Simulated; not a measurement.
ScSiO in space group P4/nmm (No. 129; Sc on 2c, Si on 2a, O on 2c), PBE (plane waves, PAW), all energies at zero smearing, with the estimated change up to a 700 eV cutoff added, with one set of potentials and settings (totals compare only within such a set). Cell of 6 atoms (2 Sc, 2 Si, 2 O): -6684.410 eV.

```csv
element,reference phase,E (eV/atom)
Sc,"P6_3/mmc, 2 atoms in the cell",-2135.8109
Si,"Fd-3m, 2 atoms in the cell",-635.8114
O,"C2/m, 4 atoms in the cell, spin-polarised",-565.0042
```

Formation energy per atom, worked out: (-6684.410 − 2×(-2135.8109) − 2×(-635.8114) − 2×(-565.0042))/6 = -1.860 eV/atom (-179 kJ per mol of atoms), at 0 K, without zero-point energy or fitted corrections.

The start of the workflow was typed in or built on a structure type; neither database checked (COD, Materials Project) lists it. Whether it is the stable phase at ambient conditions was not checked. Symmetry was held in the PBE relaxation; its stability against distortions is not shown here. The run is not spin-polarised. The references are the lowest solids computed at this level, not always the standard phases (solids in place of the gases).

Potentials: the earlier of the program's two PAW sets.
